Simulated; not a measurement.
Question: Each is relaxed and computed with an electronic-structure code at the PBEsol level (PAW). Which is the only metal?
(A) Ag2S, Cmcm (Ag on 4b, Ag on 4c, S on 4c)
(B) ScGe, Cmcm (Sc on 4c, Ge on 4c)
(C) Ge3N4, Fd-3m (Ge on 16c, Ge on 8b, N on 32e)
(D) SiGe, wurtzite

Answer: B, ScGe, Cmcm (Sc on 4c, Ge on 4c). ScGe: metal; Ag2S: gap 0.95 eV (direct); SiGe: gap 0.35 eV (indirect); Ge3N4: gap 2.12 eV. Standing as an ambient phase not checked: ScGe, Cmcm (Sc on 4c, Ge on 4c); Ag2S, Cmcm (Ag on 4b, Ag on 4c, S on 4c); SiGe, wurtzite. Ge3N4 is here the spinel, a high-pressure phase. Ag2S is monoclinic (acanthite) at ambient conditions; the cell here relaxed from P2_1/c to Cmcm. All cells were relaxed under the symmetry of their starts (and spin orders); stability against distortions was not tested throughout. Rows with no word on spin ran without spin polarisation. Scalar-relativistic: spin–orbit coupling is off unless named, which matters more the heavier the elements.

Potentials: the later of the program's two PAW sets.
